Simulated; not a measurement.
CaGaN in space group P4/nmm (No. 129; Ga on 2c, Ca on 2c, N on 2c) under volume change, plane-wave PAW PBE, shape and atoms relaxed at each volume.

| V (Å³/atom) | E − E(relaxed) (meV/atom) | P (GPa) |
|---|---|---|
| 14.786 | 36.4 | 8.74 |
| 15.274 | 15.2 | 5.30 |
| 15.761 | 3.6 | 2.42 |
| 16.249 | 0.0 | 0.00 |
| 16.736 | 3.1 | -2.02 |
| 17.223 | 11.9 | -3.69 |
| 17.711 | 25.3 | -5.07 |

**Question.** What does a third-order Birch–Murnaghan fit give for V₀, B₀ and B′?

**Answer.** V₀ = 16.25 Å³/atom, B₀ = 73.2 GPa, B′ = 5.0.

The workflow started from an entry of the Crystallography Open Database (COD). Whether it is the stable phase at ambient conditions was not checked. Symmetry was held in the PBE relaxation; whether a distortion lowers the energy is not shown.

Potentials: the later of the program's two PAW sets.
